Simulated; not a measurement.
# Sn2Ru: course of a relaxation

Method: DFT PBEsol, scalar-relativistic, plane waves, PAW. Run with 420 eV cutoff, 8×8×8 k-mesh, Gaussian smearing of 0.10 eV, no spin polarisation.

What was changed: relaxed at -2 GPa.

Command:

```bash
dft run input.yaml --threads 1 --pin off --max-ram 2560MiB --backend cpu --events-out ev --progress --plain --runs-dir out
```

Input:

```yaml
crystal:
  lattice:
    - [-3.1982288888, 3.1982288888, 2.8741485214]
    - [3.1982288888, -3.1982288888, 2.8741485214]
    - [3.1982288888, 3.1982288888, -2.8741485214]
  atoms:
    - { symbol: Sn, position: [0.6626927839, 0.1626927839, 0.8253855678] }
    - { symbol: Sn, position: [0.1626927839, 0.3373072161, 0.5] }
    - { symbol: Sn, position: [0.3373072161, 0.8373072161, 0.1746144322] }
    - { symbol: Sn, position: [0.8373072161, 0.6626927839, 0.5] }
    - { symbol: Ru, position: [0.25, 0.25, 0.0] }
    - { symbol: Ru, position: [0.75, 0.75, 0.0] }
basis:
  ecutwfc: 420
kpoints:
  mp_grid: { grid: [8, 8, 8] }
hamiltonian:
  xc: pbesol
scf:
  occupations: { method: gaussian, width: 0.1 }
output:
  forces: true
  stress: true
  eigenvalues: true
  write_density: true
  write_potential: true
  elf: true
  volumetric_format: npy
relax:
  adjacent_minimum: "off"
  f_tol: 0.008
  max_steps: 50
  cell: { stress_tol: 0.08, p_target: -2.0 }
```

F is the free energy. Steps run on the plane waves of an earlier cell, but the last one, and at times one on the way, on a freshly chosen basis, so a repeated geometry can differ a little in energy. The relaxation lowers the enthalpy F + PV at the target pressure, so F itself can rise.

Steps:

```json
{"step": "1", "F − F(1) (eV)": "0.0000", "largest force component (eV/Å)": "0.023", "V (Å³/atom)": "19.599", "P (GPa)": "-2.53"}
{"step": "2", "F − F(1) (eV)": "-0.0143", "largest force component (eV/Å)": "0.041", "V (Å³/atom)": "19.390", "P (GPa)": "-1.08"}
{"step": "3", "F − F(1) (eV)": "-0.0069", "largest force component (eV/Å)": "0.000", "V (Å³/atom)": "19.522", "P (GPa)": "-2.01"}
{"step": "4", "F − F(1) (eV)": "-0.0067", "largest force component (eV/Å)": "0.000", "V (Å³/atom)": "19.522", "P (GPa)": "-2.01"}
```

Relaxed structure:

```
CELL_PARAMETERS angstrom
-3.19339 3.19339 2.87159
3.19339 -3.19339 2.87159
3.19339 3.19339 -2.87159
ATOMIC_POSITIONS crystal
Sn 0.66302 0.16302 0.82604
Sn 0.16302 0.33698 0.50000
Sn 0.33698 0.83698 0.17396
Sn 0.83698 0.66302 0.50000
Ru 0.25000 0.25000 0.00000
Ru 0.75000 0.75000 0.00000
```

The structure is tetragonal, space group I4/mcm (No. 140). The conventional cell has a = 6.387 Å, b = 6.387 Å, c = 5.743 Å, α = 90.00°, β = 90.00°, γ = 90.00°. Sn (site symmetry m2m) is surrounded by 4 Ru at 2.79 Å and 1 Sn at 2.94 Å. Around Ru (site symmetry 422) lie 8 Sn at 2.79 Å and 2 Ru at 2.87 Å.

The run converged. It took 92 s on 1 thread of Arm Neoverse V2, with other jobs on the host, peak memory 0.53 GiB.